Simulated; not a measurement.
### Question
Each is relaxed and computed with DFT-PBE with PAW potentials. Which is the only metal?
(A) Zn3P4W, Pmn2_1 (Pearson symbol oP16)
(B) Te2W, R3m (W on 3a, Te on 3a, Te on 3a)
(C) SiW3, Fm-3m (Si on 4a, W on 4b, W on 8c)
(D) SiO2, R3m (Si on 3a, O on 3a, O on 3a)

### Answer
C, SiW3, Fm-3m (Si on 4a, W on 4b, W on 8c). SiW3: metal; Zn3P4W: gap 0.32 eV (indirect); SiO2: gap 3.19 eV (indirect); Te2W: gap 1.06 eV. Constructed cells (a structure type filled with these elements, in neither database checked): SiW3, Fm-3m (Si on 4a, W on 4b, W on 8c); SiO2, R3m (Si on 3a, O on 3a, O on 3a); Te2W, R3m (W on 3a, Te on 3a, Te on 3a). Typed or built starts, not in the databases checked: Zn3P4W, Pmn2_1 (Pearson symbol oP16). Not the usual ambient phase: Te2W, R3m (W on 3a, Te on 3a, Te on 3a), whose ambient form is the semimetallic Td phase; SiO2, R3m (Si on 3a, O on 3a, O on 3a). Weakly bound layers, chains or molecules computed without a dispersion correction, so cells and soft constants are ill determined: SiO2, R3m (Si on 3a, O on 3a, O on 3a); Te2W, R3m (W on 3a, Te on 3a, Te on 3a). All cells were relaxed under the symmetry of their starts (and spin orders); stability against distortions was not tested throughout. Rows with no word on spin ran without spin polarisation. Spin–orbit coupling is left out wherever it is not named.

Potentials: the later of the program's two PAW sets.
